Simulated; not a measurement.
Ce (fcc (Cu type)), relaxed with PBE+D3(BJ) (plane waves, PAW): a = b = c = 4.5917 Å, α = β = γ = 90.00°.

The same phase is relaxed and computed with r²SCAN+D4 in the same code. What is the cell now?

a = b = c = 4.639 Å, α = β = γ = 90.00°.

Caveat: open 4f shells can settle in a state that is not the lowest. Relaxed far from the usual cell of the phase: Ce, fcc (Cu type) with PBE+D3(BJ); Ce, fcc (Cu type) with r²SCAN+D4. Began spin-polarised and lost the moments: Ce, fcc (Cu type) with PBE+D3(BJ); Ce, fcc (Cu type) with r²SCAN+D4. All cells were relaxed under the symmetry of their starts (and spin orders); stability against distortions was not tested throughout. No Hubbard U is applied. Scalar-relativistic: spin–orbit coupling is off unless named, which matters more the heavier the elements.

Potentials: the earlier of the program's two PAW sets. The files were generated under PBE; for other functionals the program regenerates the frozen cores, and for LDA and PBEsol the local potential too.

The program is a plane-wave DFT code.
